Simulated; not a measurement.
Relaxed VO₂ (rutile):

```xyz
6
Lattice="4.5403 0.0000 0.0000 0.0000 4.5403 0.0000 0.0000 0.0000 2.8303" Properties=species:S:1:pos:R:3 pbc="T T T"
V      0.0000     0.0000     0.0000
V      2.2701     2.2701     1.4151
O      1.3635     1.3635     0.0000
O      3.6336     0.9067     1.4151
O      0.9067     3.6336     1.4151
O      3.1768     3.1768     0.0000
```

Calculation: r2SCAN (plane waves to 500 eV, PAW, scalar-relativistic). k mesh 8×8×13 (Γ-centred), Fermi-Dirac smearing 0.05 eV. With partly filled bands, energies and forces of such displacements shift with the k mesh and the smearing. Relaxed VO2 ends ferromagnetic. This is a high-temperature form of VO2. VO2 is run spin-polarised and with no Hubbard U. VO2 was relaxed with its symmetry unable to fall. The magnetic order is the one the run started from; other orders were not tried.

One atom of the cell was then moved (with its periodic images), all else fixed, and the forces (eV/Å) came out as:

```tsv
atom	Fx	Fy	Fz
V1	-0.307	0.484	-0.003
V2	0.070	-0.130	0.019
O3	0.172	2.681	0.960
O4	0.275	-0.137	0.560
O5	-1.699	-2.780	-2.156
O6	1.489	-0.118	0.620
```

Which atom was moved, and by which vector (Å)?

O5, by (0.33, 0.33, 0.33), 0.57 Å in all.

(For displaced atoms, the force is minus the slope of the energy, and its curvature is a force constant, which sets phonon frequencies.)
